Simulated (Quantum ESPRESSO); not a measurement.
Band energies of GeSi at +2 % isotropic strain

```xyz
2
Lattice="0.0000 2.8246 2.8246 2.8246 0.0000 2.8246 2.8246 2.8246 0.0000" Properties=species:S:1:pos:R:3 pbc="T T T"
Si     0.0000     0.0000     0.0000
Ge     1.4123     1.4123     1.4123
```

PBEsol (pw.x of Quantum ESPRESSO, ONCV potentials, without SOC); path ΓXWKΓLUWLK,UX; energies in eV from the valence-band maximum.

```csv
k (1/Å),point,band 5,band 6,band 7,band 8,band 9,band 10,band 11,band 12
0.00,Γ,-24.34,-12.03,0.00,0.00,0.00,1.03,2.48,2.48
0.33,,-24.34,-11.67,-2.33,-1.03,-1.03,1.71,3.05,3.95
0.78,,-24.33,-10.12,-5.80,-2.47,-2.47,0.63,1.82,7.24
1.11,X,-24.33,-8.61,-7.76,-2.83,-2.83,0.60,0.89,9.17
1.22,,-24.33,-8.60,-7.75,-2.93,-2.93,0.82,1.11,8.74
1.56,,-24.33,-8.54,-7.63,-3.64,-3.59,3.16,3.47,5.40
1.67,W,-24.33,-8.53,-7.62,-3.71,-3.65,4.16,4.33,4.46
2.06,K,-24.33,-8.79,-7.45,-4.10,-2.41,1.16,4.00,7.07
2.49,,-24.34,-10.33,-5.67,-3.49,-1.24,2.18,4.42,4.64
2.81,,-24.34,-11.44,-3.41,-1.81,-0.39,2.18,3.12,3.30
3.24,Γ,-24.34,-12.03,0.00,0.00,0.00,1.03,2.48,2.48
3.67,,-24.34,-11.45,-3.73,-0.68,-0.68,1.22,3.37,3.37
3.99,,-24.34,-10.42,-6.28,-1.16,-1.16,0.72,3.54,3.54
4.20,L,-24.34,-9.98,-7.01,-1.25,-1.25,0.62,3.49,3.49
4.40,,-24.34,-9.86,-6.98,-2.24,-1.46,1.50,3.39,3.94
4.79,,-24.33,-8.99,-7.25,-4.12,-2.27,1.31,4.72,6.34
4.89,U,-24.33,-8.79,-7.45,-4.10,-2.41,1.16,4.00,7.07
5.08,,-24.33,-8.69,-7.50,-3.99,-3.00,2.22,4.11,5.71
5.28,W,-24.33,-8.53,-7.62,-3.71,-3.65,4.16,4.33,4.46
5.48,,-24.34,-8.95,-7.24,-3.97,-2.96,3.40,3.61,5.41
5.87,,-24.34,-9.86,-6.98,-2.25,-1.48,1.55,3.29,4.01
6.07,L,-24.34,-9.98,-7.01,-1.25,-1.25,0.62,3.49,3.49
6.15,,-24.34,-9.96,-7.01,-1.52,-1.29,0.88,3.44,3.58
6.49,,-24.34,-9.42,-6.99,-3.69,-1.96,1.63,4.72,5.35
6.75,K,-24.33,-8.79,-7.45,-4.10,-2.41,1.16,4.00,7.07
6.75,U,-24.33,-8.79,-7.45,-4.10,-2.41,1.16,4.00,7.07
7.14,X,-24.33,-8.61,-7.76,-2.83,-2.83,0.60,0.89,9.17
```

The PBEsol gap is indirect, 0.55 eV, from Γ to 80 % of the way from Γ to X; the smallest direct gap is 1.03 eV.

Spin-orbit splittings are left out.

Geometry strained from the cell relaxed with PBEsol, atoms relaxed again.

The structure is a Materials Project entry; no match was found in the copy of COD used, and its stability was not checked.
